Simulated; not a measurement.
A starting guess for MoW:

```xyz
4
Lattice="4.5312 0.0000 0.0000 0.0000 2.9993 0.0000 0.0000 0.0000 4.6254" Properties=species:S:1:pos:R:3 pbc="T T T"
Mo     1.1328     0.0000     3.7558
Mo     3.3984     0.0000     0.8696
W      1.1328     1.4996     1.4477
W      3.3984     1.4996     3.1776
```

Q: What pressure and largest force component does r²SCAN (plane waves, PAW) find here?

A: 4.9 GPa and 1.62 eV/Å.

Q: Cell and atoms are relaxed under the start's symmetry. What changes?

A: The volume grows by 0.4 % and the energy changes by -467 meV/atom; space group Pm-3m (from Pmma). Structure at the end of this first relaxation, on a coarse k-mesh:
```xyz
4
Lattice="4.4685 0.0000 0.0000 0.0000 3.1593 0.0000 0.0000 0.0000 4.4684" Properties=species:S:1:pos:R:3 pbc="T T T"
Mo     1.1171     0.0000     3.3513
Mo     3.3513     0.0000     1.1171
W      1.1171     1.5796     1.1171
W      3.3513     1.5796     3.3513
```

The start of the workflow was typed in or built on a structure type; neither database checked (COD, Materials Project) lists it. Whether it is the stable phase at ambient conditions was not checked. The cell was relaxed with r²SCAN under the symmetry of its start; its stability against distortions is not shown here. No spin polarisation was allowed. Spin–orbit coupling is left out wherever it is not named.

Potentials: the later of the program's two PAW sets.
